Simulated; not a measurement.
Relaxed PbI2 (CdI2 type):

```xyz
6
Lattice="9.1186 0.0000 0.0000 -2.2796 3.9485 0.0000 0.0000 0.0000 6.9727" Properties=species:S:1:pos:R:3 pbc="T T T"
Pb     0.0000     0.0000     0.0000
Pb     4.5593     0.0000     0.0000
I      0.0000     2.6323     1.8890
I      4.5593     2.6323     1.8890
I      2.2796     1.3162     5.0836
I      6.8389     1.3162     5.0836
```

These are PBE-D3(BJ) (plane waves to 420 eV, PAW, scalar-relativistic) values and carry that method's errors. k mesh 7×7×4 (Γ-centred), Fermi-Dirac smearing 0.05 eV. PbI2 was relaxed with its symmetry unable to fall. Spin-orbit coupling is left out, though I and Pb are heavy. The PAW data are the program's earlier set.

One atom of the cell was then moved (with its periodic images), all else fixed, and the forces (eV/Å) came out as:

```
atom      Fx      Fy      Fz
----  ------  ------  ------
Pb1   -0.122  -0.070  -0.297
Pb2    0.124   0.072  -0.150
I3     0.018   0.010  -0.092
I4    -0.018  -0.010  -0.072
I5    -0.016  -0.009   0.032
I6     0.014   0.008   0.579
```

### Question
Which atom was moved, and by which vector (Å)?

### Answer
I6, by (0.00, 0.00, -0.19), 0.19 Å in all.

(A displaced cell: forces are minus the slopes of the energy, force constants its curvatures, and phonons follow from these.)
